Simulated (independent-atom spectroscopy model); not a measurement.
Peak areas are calculated for a homogeneous solid (computed cross sections, dipole angular factors, TPP-2M paths, tabulated binding energies of the elements, no chemical shifts). The TPP-2M gap parameter is set to 0, which shortens the paths if the solid is an insulator. Listed are full shells bound by more than 14 eV, with kinetic energy above 150 eV and area above 1 % of the strongest (a doublet is listed only if both partners pass the cuts on binding and kinetic energy, and then whole if its stronger partner passes 1 %); Auger lines and the 2s levels of N, O and F are left out, and shallow levels are bands in real solids. Conditions: photon energy 1486.7 eV, 54.7° between source and analyser; density 7.38 g/cm³.

Problem. Every element of the compound shows at least one peak. Which elements are present, and in what ratio?

| binding energy (eV) | relative intensity |
| --- | --- |
| 21.3 | 4.7 |
| 37.4 | 1.6 |
| 129.0 | 53.6 |
| 247.4 | 19.7 |
| 265.6 | 9.1 |
| 284.2 | 8.0 |
| 347.2 | 7.4 |
| 1083.4 | 100.0 |
| 1110.9 | 66.2 |

In this model the signal per atom, relative to the largest, is 1.00 for the peak at 1083.4, 0.0531 for the peak at 284.2.

Solution. Sm₂C₃. Assignments: 21.3 Sm 5p, 37.4 Sm 5s, 129.0 Sm 4d, 247.4 Sm 4p3/2, 265.6 Sm 4p1/2, 284.2 C 1s, 347.2 Sm 4s, 1083.4 Sm 3d5/2, 1110.9 Sm 3d3/2. Intensity over signal per atom gives Sm 100.0/1.00 ≈ 100, C 8.0/0.0531 ≈ 150, in the ratio 2 : 3.
